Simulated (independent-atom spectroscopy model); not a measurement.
**Ion backscattering of Tb₂EuSe₄**

Material: Tb₂EuSe₄, density 6.764 g/cm³ (from a DFT-relaxed cell). Simulated ion backscattering from a thin film (Rutherford cross sections with L'Ecuyer screening, mean atomic weights, no energy loss or resonances); ideal resolution, and atoms about as light as the ion give no peak.

Conditions: 2 MeV ⁴He ions, scattering angle 120°.

```csv
energy (keV),assignment,relative intensity,kinematic factor,cross section (b/sr)
1718,Se,55.0,0.8588,2.64
1848,Eu,47.0,0.9240,9.02
1854,Tb,100.0,0.9272,9.60
```

Task: How do the shares of the listed intensity compare with the atomic fractions?

Result: Tb: 49.5 % of the intensity, 28.6 % of the atoms; Se: 27.2 % of the intensity, 57.1 % of the atoms; Eu: 23.3 % of the intensity, 14.3 % of the atoms. The Rutherford cross section grows roughly as Z².
